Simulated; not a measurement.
MoP in space group P-6m2 (No. 187; Mo on 1a, P on 1d) is relaxed with PBE (plane waves, PAW). What lattice parameters of the conventional cell result?

a = 3.241 Å, c = 3.194 Å.

Is it a metal or does it have a gap at this level?

No gap at this level.

The cell was relaxed with PBE under the symmetry of its start. The run is not spin-polarised. Spin–orbit coupling is left out wherever it is not named.

Potentials: the earlier of the program's two PAW sets.
